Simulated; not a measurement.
## Calculated electric field gradients for TiZnH₁₂O₆F₆

The cell is a Materials Project structure (computed, not necessarily an observed phase), taken as it stands.

```cif
data_structure
_symmetry_space_group_name_H-M 'P 1'
_symmetry_Int_Tables_number 1
_cell_length_a 6.5222
_cell_length_b 6.5222
_cell_length_c 6.5222
_cell_angle_alpha 95.564
_cell_angle_beta 95.564
_cell_angle_gamma 95.564
_cell_volume 273.25
loop_
_atom_site_label
_atom_site_type_symbol
_atom_site_fract_x
_atom_site_fract_y
_atom_site_fract_z
_atom_site_occupancy
Ti1 Ti 0.50000 0.50000 0.50000 1
Zn2 Zn 0.00000 0.00000 0.00000 1
H3 H 0.04491 0.39364 0.21198 1
H4 H 0.19634 0.68010 0.82971 1
H5 H 0.17029 0.80366 0.31990 1
H6 H 0.21198 0.04491 0.39364 1
H7 H 0.31990 0.17029 0.80366 1
H8 H 0.39364 0.21198 0.04491 1
H9 H 0.60636 0.78802 0.95509 1
H10 H 0.68010 0.82971 0.19634 1
H11 H 0.78802 0.95509 0.60636 1
H12 H 0.82971 0.19634 0.68010 1
H13 H 0.80366 0.31990 0.17029 1
H14 H 0.95509 0.60636 0.78802 1
O15 O 0.06075 0.70321 0.87564 1
O16 O 0.12437 0.93925 0.29679 1
O17 O 0.29679 0.12437 0.93925 1
O18 O 0.70321 0.87564 0.06075 1
O19 O 0.87564 0.06075 0.70321 1
O20 O 0.93925 0.29679 0.12437 1
F21 F 0.24506 0.55885 0.36565 1
F22 F 0.36565 0.24506 0.55885 1
F23 F 0.44115 0.63435 0.75494 1
F24 F 0.55885 0.36565 0.24506 1
F25 F 0.63435 0.75494 0.44115 1
F26 F 0.75494 0.44115 0.63435 1
```

Atom numbers follow the list; atoms alike are taken as one site, whose name carries the number of the first.

Method: Kohn–Sham DFT, r2SCAN, plane waves and PAW, scalar-relativistic, 500 eV cutoff, Γ-centred 3×3×3 k-points, Fermi–Dirac smearing 0.02 eV.

V_zz is the principal component of the electric field gradient with the largest magnitude, η = (V_xx − V_yy)/V_zz and C_Q = eQV_zz/h.

⁴⁷Ti: I = 5/2, Q = 302.0 mb; ⁶⁷Zn: I = 5/2, Q = 122.0 mb; H-2: I = 1, Q = 2.858 mb; ¹⁷O: I = 5/2, Q = -25.58 mb. Nuclear quadrupole moments: year-2017 set (Pyykkö).

Q: Give the quadrupolar parameters of the distinct sites.

A: 

```tsv
site	atoms (order as listed)	first shell	V_zz (10²¹ V/m²)	η	C_Q (MHz)
Ti	1	6 F at 1.89 Å	-0.82	0.00	-5.97
Zn	2	6 O at 2.11 Å	0.13	0.00	0.384
H3	3, 6, 8, 9, 11, 14	1 O at 0.98 Å; also 1 F at 1.77 Å	3.41	0.15	0.236
H4	4, 5, 7, 10, 12, 13	1 O at 0.98 Å; also 1 F at 1.76 Å	3.50	0.14	0.242
O	15, 16, 17, 18, 19, 20	2 H at 0.98 Å, 1 Zn at 2.11 Å	-15.40	0.62	9.53
F	21, 22, 23, 24, 25, 26	1 Ti at 1.89 Å; also 2 H at 1.76–1.77 Å	5.39	0.52	–
```

An axis of threefold or higher order runs through Ti and Zn, so V_zz lies along it and η is zero. At H3 and H4 V_zz points along its bond to O (within 1°) in each case. At F V_zz points along its bond to Ti (within 3°).

F has no stable isotope with a ground-state quadrupole moment in the table, so no C_Q is given.

At this cell the principal stresses reach 5 GPa in size with r2SCAN, which can matter for small gradients. The largest force is 0.6 eV/Å, so the atoms aren't at the calculated equilibrium and relaxing them would move these values. With these PAW files V_zz is typically within 2 to 3 % of all-electron values, but misses above 10 % occur on Zn. The lattice is static: at room temperature water may turn and average the couplings of its hydrogen.

Time and hardware: the run behind this (26 atoms in its input) took 21 s of wall time on one thread of Intel Xeon 6975P-C (Granite Rapids). Command: `dft run input.yaml --threads 1 --pin off --max-ram 2560MiB --backend cpu --events-out ev --progress --plain --runs-dir out`. The host was shared, so the time is rough. The program was a development build.
